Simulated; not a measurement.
Method: PBE+U (U_eff = 6 eV on X's open shell), scalar-relativistic; collinear spin; PAW, 420 eV, 8×8×8 k-mesh, Gaussian smearing of 0.05 eV; PAW files: the program's generated set soft_2.

A compound XMn3 has these computed properties.

```
Space group                                  : Pm-3m (No. 221)
Conventional cell                            : a = 4.131 Å, b = 4.131 Å, c = 4.131 Å, α = 90.00°, β = 90.00°, γ = 90.00°
Volume                                       : 17.62 Å³/atom
Band gap                                     : zero (metallic)
Density of states at the Fermi level         : 0.62 states/(eV·atom)
Magnetic state                               : ferrimagnetic
Site spin moments                            : X 7.23; Mn -3.38 μB
Spin moment of the cell                      : -2.77 μB
Bader charges                                : X 0.84; Mn -0.28 e
f electrons (orthogonalised atomic orbitals) : X 7.03
Bulk modulus (Birch–Murnaghan)               : 78 GPa
```

Sites: X on 1a, Mn on 3c.

**Question.** Which element is X?
A. Dy
B. Tb
C. Gd
D. Sm

**Answer.** C. X is Gd, so the compound is GdMn3.

This is a trial structure made by placing the elements on a prototype's sites, so it needn't be the stable form.

Open d and f shells can converge to several self-consistent states; this is the one that the run reached. Scalar-relativistic only: spin–orbit splittings of the heavy atoms' levels are missing. Site moments are of spin, integrated over atomic spheres.

Time and hardware: 8 of the runs behind this (inputs of 4 atoms) took 12 to 37 s of wall time each (median 14 s), on 2 threads of Arm Neoverse V2. Launch command: `dft run input.yaml --threads 2 --pin off --max-ram 2662MiB --backend cpu --events-out ev --progress --plain --runs-dir out`. The hosts were shared with other jobs. The program was a development build.
